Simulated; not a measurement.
YPt2: reading a single point

```
Pt Y
1.0
     0.00000    2.95332    2.95332
     2.95332    0.00000    2.95332
     2.95332    2.95332    0.00000
Pt Y
2 1
Cartesian
  1.4767 1.4767 1.4767
  4.4300 4.4300 4.4300
  0.0000 0.0000 0.0000
```

Level: r2SCAN, no spin polarisation; 500 eV; 10×10×10 Γ-centred mesh; fermi-dirac occupations (width 0.1 eV); the program, fixed geometry.

(1) How is the charge shared?

(2) What does the stress say?

(3) What happens at the Fermi level?

(4) What do density and ELF say about some of the short contacts?

Origin: a known structure type with other elements, at an estimated volume, so it need not be a known compound. Caveats: atoms or cell far from equilibrium.

Run time, from a saved density: 32 s on 1 thread of Intel(R) Xeon(R) Platinum 8375C CPU @ 2.90GHz (Ice Lake) (shared host), peak memory 0.58 GiB. The time holds forces, stress, Bader, DOS, bands, ELF.

Answers

(1) Bader charges in e: Y +1.58, Pt -0.79. In the mean Y gives up most and Pt takes most.

(2) The pressure is 48.9 GPa (compression positive), so with the atoms held at these fractions the cell would first expand.

(3) It is a metal, with about 1 states/eV a cell as the mean within 0.25 eV of the Fermi level, mostly Y d (32 %), Pt d (31 %) and Pt s (27 %).

(4) Pt–Y at 2.56 Å: least valence density 0.46 e/Å³ and ELF 0.19 there. Pt–Pt at 2.95 Å: least valence density 0.33 e/Å³ and ELF 0.35 there. Both are smooth PAW fields, read partly inside the augmentation spheres.
